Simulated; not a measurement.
**Profile along the In–Sb line in InSb (space group Cmcm)**

InSb (space group Cmcm)

```
CELL_PARAMETERS angstrom
      2.97659    -3.08674     0.00000
      2.97659     3.08674     0.00000
      0.00000     0.00000    17.20242
ATOMIC_POSITIONS crystal
  In 0.05902 0.94098 0.25000
  In 0.94098 0.05902 0.75000
  In 0.39618 0.60382 0.41341
  In 0.60382 0.39618 0.58659
  In 0.60382 0.39618 0.91341
  In 0.39618 0.60382 0.08659
  Sb 0.55500 0.44500 0.25000
  Sb 0.44500 0.55500 0.75000
  Sb 0.89608 0.10392 0.42329
  Sb 0.10392 0.89608 0.57671
  Sb 0.10392 0.89608 0.92329
  Sb 0.89608 0.10392 0.07671
```

Fields along a shortest In–Sb line of a (001) plane (2.98 Å), from In to Sb, interpolated on the slice's grid (step about 0.2 Å). All values below come from LDA (plane waves to 420 eV, PAW, scalar-relativistic). k mesh 9×9×3. Inside the PAW spheres the values are not all-electron values, and peaks at nuclei hang on which shells count as valence. InSb was relaxed with its symmetry unable to fall. Spin-orbit coupling is left out, though Sb is heavy. This structure of InSb comes from the Materials Project and wasn't matched to a measured cell, so whether it has been observed is unchecked; the measured ambient cells at hand have space group No. 216.

```csv
distance from In (Å),valence electron density (e/Å³),electron localisation function
0.00,12.90,x
0.15,11.80,x
0.30,9.04,x
0.45,5.93,x
0.60,3.37,0.13
0.74,1.69,0.25
0.89,0.83,0.27
1.04,0.47,0.26
1.19,0.32,0.28
1.34,0.27,0.39
1.49,0.27,0.52
1.64,0.30,0.56
1.79,0.38,0.53
1.94,0.52,0.43
2.09,0.80,0.38
2.23,1.48,0.28
2.38,3.26,0.14
2.53,7.25,x
2.68,13.62,x
2.83,20.18,x
2.98,21.81,x
```

x: too close to a nucleus for the ELF to mean much.

Density on the In–Sb line (2.98 Å) at its density minimum, 1.4 Å from In: 0.26 e/Å³. ELF at that point: 0.5. ELF maximum in the middle third of the In–Sb line: 0.56, 1.6 Å from In.
